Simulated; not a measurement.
The relaxed structure here is a generated cell of TiSi2: the first start was made by placing the elements on the sites of a structure type, and the end was not matched to a known phase here, so it may be hypothetical. Known forms of TiSi2 include space group No. 63, 70.

A relaxed structure of TiSi$_{2}$. Space group C2/m (No. 12). Computed with PBE (plane waves to 420 eV, PAW, scalar-relativistic).

Space group C2/m (No. 12); a = 8.8758 Å, b = 3.5174 Å, c = 7.2370 Å, α = γ = 90.00°, β = 120.07°

| atom | site | symmetry | x | y | z |
|---|---|---|---|---|---|
| Ti | 4i | m | 0.1912 | 0.0000 | 0.2608 |
| Si | 4i | m | 0.3461 | 0.5000 | 0.1293 |
| Si | 4i | m | 0.0296 | 0.5000 | 0.3591 |
(The calculation used a cell of 6 atoms; values per cell refer to that cell.)

```json
{
 "volume_per_atom": "16.29 Å³",
 "band_gap": "no gap (metallic)",
 "Density of states at the Fermi level": "about 0.66 states/eV/atom (0.05 eV Fermi–Dirac broadening, 15×15×8 k-mesh)",
 "shortest_distances": "Si–Si 2.35 Å; Si–Ti 2.58 Å; Ti–Ti 3.52 Å",
 "k-mesh": "15×15×8"
}
```

Band energies at high-symmetry points (eV from the Fermi level; labels of this space group; no spin-orbit coupling), from −5 eV up to 1.8 eV:

```json
[
 {"point": "Γ", "energies": "-3.17 -3.13 -2.53 -2.46 -2.12 -1.71 -1.19 -0.83 0.28 1.25 1.54 1.59"},
 {"point": "C", "energies": "-4.76 -4.51 -3.37 -2.10 -2.07 -1.74 -1.29 -0.11 -0.09 1.10"},
 {"point": "C2", "energies": "-4.76 -4.51 -3.37 -2.10 -2.07 -1.74 -1.29 -0.11 -0.09 1.10"},
 {"point": "Y2", "energies": "-4.34 -3.30 -1.64 -1.28 -1.20 -0.70 -0.41 -0.28 0.25 0.99 1.05"},
 {"point": "M2", "energies": "-4.12 -3.10 -1.43 -1.37 -1.16 -0.83 -0.03 -0.02 0.34 0.48 0.64 1.58"},
 {"point": "D", "energies": "-3.84 -2.82 -2.43 -1.95 -1.46 -1.25 -0.57 -0.15 1.51"},
 {"point": "D2", "energies": "-3.84 -2.82 -2.43 -1.95 -1.46 -1.25 -0.57 -0.15 1.51"},
 {"point": "A", "energies": "-5.00 -2.97 -2.43 -2.43 -2.21 -1.56 -1.23 -1.10 0.05 0.86 1.24"}
]
```

The calculation was run without spin polarisation, so magnetic order was not tested.

It was reached from a disturbed copy of a Fm-3m (No. 225) cell (fluorite type), against which it lies -0.52 eV/atom.
